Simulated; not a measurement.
**Ti: stiffness from a series of strains**

```yaml
crystal:
  lattice:
    - [2.95000, 0.00000, 0.00000]
    - [-1.47500, 2.55477, 0.00000]
    - [0.00000, 0.00000, 4.68600]
  atoms:
    - { symbol: Ti, position: [0.33333, 0.66667, 0.25000] }
    - { symbol: Ti, position: [0.66667, 0.33333, 0.75000] }
```

Atom numbers follow the list: Ti1, Ti2.

The geometry is COD entry 9008517, unchecked; take it as a test cell.

Level of theory: DFT, PBEsol, all-electron LAPW, scalar-relativistic.

Sampling and basis: a Γ-centred 13×13×7 k mesh, Fermi–Dirac smearing of 0.08 eV, basis error target 0.5 meV/atom, no spin polarisation.

The strain is applied along the Cartesian axes of the cell as listed (the other components stay zero). Fractional coordinates are held (clamped ions).

σ is the change of stress from the unstrained cell, whose pressure is -5.81 GPa (positive in compression); in σ tension is positive, so slopes are stress–strain coefficients at that pressure. In a metal the k mesh adds noise.

Only quantities that a quadratic follows smoothly over the whole series are listed; rougher ones are left out.

```csv
εxx = εyy,σzz (GPa),σxx (GPa)
-0.0300,-4.44,-7.71
-0.0100,-1.34,-2.37
0.0000,0.00,0.00
0.0100,1.22,2.17
0.0200,2.32,4.16
0.0300,3.34,5.96
```

Task: Fit the series and read off the stiffness at zero strain.

Result: Least-squares fits y = p0 + p1 x + p2 x² to the rows give σzz (GPa): p1 = 129, p2 = -610; σxx (GPa): p1 = 228, p2 = -970. So C13 + C23 = 129 GPa and C11 + C12 = 228 GPa, for these axes.

Task: One run, at εxx = εyy = -0.0200, is withheld. Predict its row.

Result: The fits give -2.83, -4.95; the run gave -2.81, -4.93.

Run times: 7 timed runs behind this (inputs of 2 atoms) took 11 to 16 s of wall time each (median 15 s), on one thread of Arm Neoverse V1 or Intel Xeon 6975P-C (Granite Rapids). Launch command: `dft run input.yaml --threads 1 --pin off --max-ram 3072MiB --backend cpu --events-out ev --progress --plain --runs-dir out`. The hosts were shared with other jobs. The program was a development build.
